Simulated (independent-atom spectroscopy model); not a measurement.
Peak areas are calculated for a homogeneous solid (computed cross sections, dipole angular factors, TPP-2M paths, tabulated binding energies of the elements, no chemical shifts). The TPP-2M gap parameter is set to 0, which shortens the paths if the solid is an insulator. At this photon energy non-dipole terms are ignored and TPP-2M is extrapolated. Listed are full shells bound by more than 14 eV, with kinetic energy above 150 eV and area above 1 % of the strongest (a doublet is listed only if both partners pass the cuts on binding and kinetic energy, and then whole if its stronger partner passes 1 %); Auger lines and the 2s levels of N, O and F are left out, and shallow levels are bands in real solids. Conditions: photon energy 9251.7 eV, 90° between source and analyser; density 4.871 g/cm³.

Question: Every element of the compound shows at least one peak. Which elements are present, and in what ratio?

```tsv
binding energy (eV)	relative intensity
77.5	1.4
79.8	1.0
92.6	2.2
119.0	1.3
159.3	1.3
161.3	6.0
172.4	3.5
232.3	5.3
440.1	6.8
464.0	5.4
678.8	10.6
726.6	7.3
740.5	5.4
805.2	6.0
939.0	5.2
1003.0	27.6
1071.0	15.8
1211.0	21.2
2580.0	26.2
2688.0	20.3
3177.0	32.8
3696.0	16.8
3999.0	12.4
5012.0	100.0
5359.0	54.5
5714.0	49.5
```

In this model the signal per atom, relative to the largest, is 1.00 for the peak at 5012.0, 0.984 for the peak at 3177.0.

Answer: Cs₃Bi. Assignments: 77.5 Cs 4d5/2, 79.8 Cs 4d3/2, 92.6 Bi 5p3/2, 119.0 Bi 5p1/2, 159.3 Bi 5s, 161.3 Cs 4p3/2, 172.4 Cs 4p1/2, 232.3 Cs 4s, 440.1 Bi 4d5/2, 464.0 Bi 4d3/2, 678.8 Bi 4p3/2, 726.6 Cs 3d5/2, 740.5 Cs 3d3/2, 805.2 Bi 4p1/2, 939.0 Bi 4s, 1003.0 Cs 3p3/2, 1071.0 Cs 3p1/2, 1211.0 Cs 3s, 2580.0 Bi 3d5/2, 2688.0 Bi 3d3/2, 3177.0 Bi 3p3/2, 3696.0 Bi 3p1/2, 3999.0 Bi 3s, 5012.0 Cs 2p3/2, 5359.0 Cs 2p1/2, 5714.0 Cs 2s. Intensity over signal per atom gives Cs 100.0/1.00 ≈ 100, Bi 32.8/0.984 ≈ 33, in the ratio 3 : 1.
